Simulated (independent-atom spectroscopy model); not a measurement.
Calculated thin-foil intensities (RBEB ionisation, xraylib yields and rates) for an ideal detector. Only a fixed set of main lines is modelled (Kα, Kβ; from Sc Lℓ, Lη, Lα, Lβ1-4,6,15, Lγ1-3; from Gd Mα and Mβ, which are rough), and Siegbahn partners within 80 eV are merged at their weighted mean. Lines under 0.5 % are left out. Conditions: 100 keV beam, spectrum up to 40 keV.

Q: Which composition gives this spectrum?

```
energy (keV)  relative intensity
       0.525               100.0
       1.709                54.5
       1.766                17.0
       5.177                 3.3
       5.817                0.97
       5.843                81.6
       6.438                 5.3
       6.457                35.9
       6.571                 7.7
       6.617                0.78
       6.844                13.6
       7.173                 1.2
       7.484                 6.2
       7.784                 3.1
       8.140                26.2
       9.213                 2.0
       9.343                10.8
       9.488                 2.6
       9.651                 4.6
      10.895                 2.0
      11.251                 1.2
```

In this model the signal per atom, relative to the largest, is 0.306 for the peak at 0.525, 1.00 for the peak at 1.709, 0.499 for the peak at 5.843.

A. Eu₃TaO₆
B. EuTa₃O₉
C. EuTa₂O₆
D. Eu₅Ta₄O₁₅

A: A. Assignments: 0.525 O Kα1,2, 1.709 Ta Mα1,2, 1.766 Ta Mβ, 5.177 Eu Lℓ, 5.817 Eu Lη, 5.843 Eu Lα1,2, 6.438 Eu Lβ4, 6.457 Eu Lβ1, 6.571 Eu Lβ3, 6.617 Eu Lβ6, 6.844 Eu Lβ2,15, 7.173 Ta Lℓ, 7.484 Eu Lγ1, 7.784 Eu Lγ2,3, 8.140 Ta Lα1,2, 9.213 Ta Lβ4, 9.343 Ta Lβ1, 9.488 Ta Lβ3, 9.651 Ta Lβ2,15, 10.895 Ta Lγ1, 11.251 Ta Lγ2,3. Intensity over signal per atom gives O 100.0/0.306 ≈ 330, Ta 54.5/1.00 ≈ 54, Eu 81.6/0.499 ≈ 160, in the ratio 6 : 1 : 3.
